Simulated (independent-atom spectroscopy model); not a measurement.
Ion backscattering of Hg₂WO₄

Material: Hg₂WO₄, density 9.377 g/cm³ (from a DFT-relaxed cell). Simulated ion backscattering from a thin film (Rutherford cross sections with L'Ecuyer screening, mean atomic weights, no energy loss or resonances); ideal resolution, and atoms about as light as the ion give no peak.

Conditions: 1.5 MeV ⁴He ions, scattering angle 170°.

```csv
energy (keV),assignment,relative intensity,kinematic factor,cross section (b/sr)
544,O,1.8,0.3625,0.132
1376,W,42.9,0.9172,12.5
1386,Hg,100.0,0.9238,14.6
```

Question: How do the shares of the listed intensity compare with the atomic fractions?

Answer: Hg: 69.1 % of the intensity, 28.6 % of the atoms; W: 29.6 % of the intensity, 14.3 % of the atoms; O: 1.2 % of the intensity, 57.1 % of the atoms. The Rutherford cross section grows roughly as Z².
